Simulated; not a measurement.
With plane-wave PAW PBEsol, AgW in the rock salt structure (Fm-3m) relaxes to a = 5.267 Å. Ag has 6 nearest neighbours from 2.63 Å (octahedral); W has 6 nearest neighbours from 2.63 Å (octahedral). Against the elements it lies at 197 kJ/mol of atoms, with no fitted shifts.

Electronic character: metallic (no gap). Gap from PBEsol with spin–orbit coupling: none (metallic).

An equation-of-state fit gives a bulk modulus of 1730 kbar. The relaxed-ion elastic constants in GPa are C11 = 406, C12 = 57.7, C44 = -18.9. The highest mode at Γ lies at 151 cm⁻¹.

The start of the workflow was typed in or built on a structure type; neither database checked (COD, Materials Project) lists it. Whether it is the stable phase at ambient conditions was not checked. The PBEsol relaxation kept the symmetry of its start. At this level the phase is mechanically unstable. The run is not spin-polarised. Its formation energy is positive at this level, so the cell may be metastable or incomplete. As this level gives no gap, shear constants depend on the k-mesh and smearing (Fermi–Dirac, 0.1 eV here). As this level gives no gap, phonon frequencies hold no LO–TO term and depend on the k-mesh and smearing (Fermi–Dirac, 0.1 eV here). The references are the lowest solids computed at this level, not always the standard phases. Spin–orbit coupling is left out wherever it is not named.

Potentials: the earlier of the program's two PAW sets. The files were generated under PBE; for other functionals the program regenerates the frozen cores, and for LDA and PBEsol the local potential too.
